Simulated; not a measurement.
MoSe₂:
```
MoSe2
1.0
    3.30774     0.00000     0.00000
   -1.65387     2.86458     0.00000
    0.00000     0.00000    13.16883
Mo Se
2 4
Direct
  0.66667   0.33333   0.25000
  0.33333   0.66667   0.75000
  0.33333   0.66667   0.37570
  0.66667   0.33333   0.62430
  0.66667   0.33333   0.87570
  0.33333   0.66667   0.12430
```

Relaxed with r²SCAN+D4. Special points in fractions of this cell's reciprocal vectors: Γ (0.000, 0.000, 0.000); M (0.500, 0.000, 0.000); K (0.333, 0.333, 0.000); A (0.000, 0.000, 0.500); L (0.500, 0.000, 0.500); H (0.333, 0.333, 0.500).

**Question.** List the band energies nearest the valence-band maximum at these points for r²SCAN+D4 (plane waves, PAW).

**Answer.** In eV from the valence-band maximum; about four levels below and three above (degenerate sets whole), none deeper than 8.9 eV; points with the same levels are listed once.

| k | below | above |
|---|---|---|
| Γ | -1.65 -1.65 -1.01 -0.99 0.00 | 2.59 2.59 2.65 2.65 |
| M | -1.29 -1.17 -1.10 -1.09 | 1.61 1.65 1.94 |
| K | -2.52 -2.52 -0.47 -0.32 | 1.17 1.17 1.96 |
| A | -1.67 -1.67 -1.67 -1.67 -0.21 -0.21 | 2.61 2.61 2.61 2.61 |
| L | -1.20 -1.20 -1.12 -1.12 | 1.63 1.63 2.08 2.08 |
| H | -2.65 -2.65 -0.40 -0.40 | 1.17 1.17 2.37 2.37 |

Space group P6_3/mmc. Symmetry was held in the r²SCAN+D4 relaxation. The run is not spin-polarised. Spin–orbit coupling is left out wherever it is not named.

Potentials: the later of the program's two PAW sets.
